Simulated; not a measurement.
HfTc (CsCl type, space group No. 221) is relaxed with the unnamed program at the PBE level (PAW). What lattice parameters of the conventional cell result?

a = 3.267 Å.

Space group Pm-3m (CsCl type). The workflow started from a Materials Project entry (that database holds measured and hypothetical structures alike); the Crystallography Open Database files this formula in space group No. 221, but the cells were not matched. Whether it is the stable phase at ambient conditions was not checked. Symmetry was held in the PBE relaxation; whether a distortion lowers the energy is not shown. No spin polarisation was allowed. Scalar-relativistic: spin–orbit coupling is off unless named, which matters more the heavier the elements.

Potentials: the later of the program's two PAW sets.
